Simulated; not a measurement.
hypothetical CoSi2 (space group P6/mmm)

```
CoSi2
1.0
    4.11873     0.00000     0.00000
   -2.05937     3.56693     0.00000
    0.00000     0.00000     2.47741
Co Si
1 2
Direct
  0.00000   0.00000   0.00000
  0.33333   0.66667   0.50000
  0.66667   0.33333   0.50000
```

The slice is a (-1 1 0 0) plane (indices of the conventional cell) through the point (0.667, 0.333, 0.500) (fractional), spanned by u = [001] and v = [110] in vectors of this cell: u (2.48 Å) and v (4.12 Å, at 90° to u). It covers one period; positions are fractions (u, v).

Level of theory: PBEsol (plane waves to 420 eV, PAW, scalar-relativistic). k mesh 13×13×19. Near the nuclei the fields are pseudised (PAW); where an atom keeps semicore shells as valence, they peak there. CoSi2 is run without spin polarisation. CoSi2 was placed on the given prototype; in this space group it isn't among the measured cells at hand, so it is a hypothetical phase, unless it forms under other conditions; the measured ambient cells at hand have space group No. 225. CoSi2 was relaxed with its symmetry unable to fall.

### Question
What is the valence density on the shortest Si–Si line in this plane (2.48 Å), at its midpoint?

### Answer
0.40 e/Å³.

### Question
The ELF has two equal maxima, related by symmetry, in the middle third of this Si–Si line. Where, and how high?

### Answer
0.77, one 1.0 Å from each Si.

### Question
Predict the map of the valence electron density on the slice.

### Answer
```
|::==##@@@@@@@@@@@@@@##==|
|**##%%@@@@@@%%@@@@@@%%##|
|@@@@@@@@%%%%%%%%%%@@@@@@|
|@@@@@@%%%%######%%%%@@@@|
|@@@@%%%%####**####%%%%@@|
|%%%%%%####******####%%%%|
|%%%%%%######**######%%%%|
|%%%%%%##############%%%%|
|%%%%%%##############%%%%|
|%%%%%%%%%%%%%%%%%%%%%%%%|
|%%%%%%##############%%%%|
|%%%%%%##############%%%%|
|%%%%%%######**######%%%%|
|%%%%%%####******####%%%%|
|@@@@%%%%####**####%%%%@@|
|@@@@@@%%%%######%%%%@@@@|
|@@@@@@@@%%%%%%%%%%@@@@@@|
|**##%%@@@@@@%%@@@@@@%%##|
|::==##@@@@@@@@@@@@@@##==|
|  --**@@@@@@@@@@@@@@**--|
```
Scale: ten equal steps from -1.35 (start of ' ') to -0.36 (end of '@'), in the order ' .:-=+*#%@'. Values: log₁₀ of the valence density in e/Å³. The map has 12 points along u (two characters each, u = 0 at the left) and 20 along v (v = 0 in the bottom row). The scale is logarithmic, as a density can span decades between atoms and voids.
